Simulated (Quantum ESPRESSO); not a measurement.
```xyz
10
Lattice="0.0000 5.7560 5.7560 5.7560 0.0000 5.7560 5.7560 5.7560 0.0000" Properties=species:S:1:pos:R:3 pbc="T T T"
Cs     8.6340     8.6340     8.6340
Cs     2.8780     2.8780     2.8780
Na     5.7560     5.7560     5.7560
Y      0.0000     0.0000     0.0000
Br     2.8021     5.7560     5.7560
Br     8.7098     5.7560     5.7560
Br     5.7560     2.8021     5.7560
Br     5.7560     8.7098     5.7560
Br     5.7560     5.7560     2.8021
Br     5.7560     5.7560     8.7098
```
The cell comes from the Materials Project (a computed structure). It is Cs2NaYBr6 in Fm-3m; whether this form has been observed was not checked. Stability against distortions was not tested. The run has no spin polarisation.

A lattice sum over point charges, one formal value an element (Cs +1, Na +1, Y +3, Br -1), with no Sternheimer factor, costs far less than a self-consistent run. Taken along the main axis of each site's self-consistent tensor, it gives:

| site | V along that axis, point charges (a.u.) |
|---|---|
| Br (atoms 5, 6, 7, 8, 9, 10) | 0.035 |

How do the values of a PBE PAW density (pw.x of a modified build of Quantum ESPRESSO, JTH datasets) with the all-electron reconstruction of Petrilli and co-workers compare?


```json
[
 {"site": "Br", "Vzz, PAW (a.u.)": "1.037", "PAW over point charges": "29"}
]
```
  Cores are frozen. Against all-electron runs on small test molecules, this scheme's |Vzz| missed by −5 % on Br.
